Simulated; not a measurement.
**Sb3Au and its competing phases**

Computed with DFT PBE, scalar-relativistic, plane waves, PAW. Settings: cutoff 420 eV, Γ-centred meshes spaced at most about 0.3 Å⁻¹, and about 0.25 Å⁻¹ or finer for metals (2π included), Gaussian smearing. No spin polarisation.

Formation energies are uncorrected and refer to the elements' standard structures at the same level.

These are static total energies at zero pressure. Spin–orbit coupling, which can matter for Au and Sb, is left out.

The competitors are the elements and 3 reference phases of this chemical system (from databases or known types: Sb2Au, Sb3Au, SbAu3), relaxed at the same level; other known phases may be missing.

The candidate was reached from: Fe3Cu type (Cmmm).

```yaml
crystal:
  lattice:
    - [1.93323, -2.71138, 0.00000]
    - [1.93323, 2.71138, 0.00000]
    - [0.00000, 0.00000, 9.67764]
  atoms:
    - { symbol: Sb, position: [0.50000, 0.50000, 0.78169] }
    - { symbol: Sb, position: [0.00000, 0.00000, 0.50000] }
    - { symbol: Sb, position: [0.50000, 0.50000, 0.21831] }
    - { symbol: Au, position: [0.00000, 0.00000, 0.00000] }
```

Problem. Into what would it decompose?

Solution. Its formation energy is 0.185 eV/atom. The lowest competing mixture at this composition is this:

| phase | space group | source | share of atoms | ΔE_f (eV/atom) |
| --- | --- | --- | --- | --- |
| Sb | - | element | 0.2500 | -0.0015 |
| Sb2Au | Pa-3 (No. 205) | COD | 0.7500 | -0.072 |

The lowest database cell of Sb (-0.0015) lies slightly below the reference, hence the non-zero entry.

The mixture lies at -0.054 eV/atom, and the candidate lies 0.24 eV/atom above it. The candidate matches no cell in the subsets of the Crystallography Open Database and the Materials Project at hand. A phase this far over the hull is unlikely to be made. Shaken at random and relaxed again on a coarse mesh it fell by about 122 meV/atom, so it probably isn't a firm minimum. The Crystallography Open Database lists this formula in another space group (No. 229).
